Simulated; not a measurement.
Here is the system:

BN:
```
BN
1.0
    3.73545     0.00000     0.00000
   -1.86772     3.23499     0.00000
    0.00000     0.00000     7.85250
B N
3 3
Cartesian
  1.86748   3.23457   3.92625
  0.00049   0.00000   6.54375
 -0.00025   0.00043   1.30875
  0.00060   0.00105   0.00000
  3.73424   0.00000   2.61750
 -1.86712   3.23395   5.23500
```

This is the PBE+D3(BJ)-relaxed structure.

Q: All from PBE+D3(BJ) in a plane-wave PAW code, unless another level is named. Predict the formation energy from the elements (no fitted shifts).

A: -0.40 eV/atom.

Q: And the weight of the conduction-edge state by species (Voronoi cells)?

A: B 84 %, N 16 %.

Q: Give the conduction-band minimum.

A: at L (3 equivalent valleys).

Space group P6/mmm. The start of the workflow was typed in or built on a structure type; neither database checked (COD, Materials Project) lists it. It is not the phase usual at ambient conditions (space group No. 186, 194, 216). The cell was relaxed with PBE+D3(BJ) under the symmetry of its start; its stability against distortions is not shown here. The volume moved by 89 % from the start of the relaxation. Point labels and valley counts follow the cell and symmetry of the run, lower than the named group. The references are the lowest solids computed at this level, not always the standard phases (solids in place of the gases).

Potentials: the later of the program's two PAW sets.
